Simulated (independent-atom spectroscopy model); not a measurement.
# ErAg: electron backscattering and penetration

Material: ErAg, density 10.008 g/cm³ (from a cell in the Crystallography Open Database). Monte Carlo simulation with 6000 electron tracks, free-atom Dirac elastic cross sections and the Joy-Luo stopping power; no straggling, secondaries or channelling.

Beam tilt 30° from the normal.

```csv
beam (keV),backscatter coefficient,mean exit energy / beam energy,depth holding 99 % of tracks (nm),median deposition depth (nm),radius holding 90 % of exits (nm)
3,0.45,0.74,57,15,28
7,0.45,0.75,190,52,97
20,0.47,0.77,960,270,500
```

Run: 0.80 s of CPU time on 1 thread of Intel(R) Xeon(R) Processor @ 2.60GHz (shared host), peak memory 0.87 GiB.
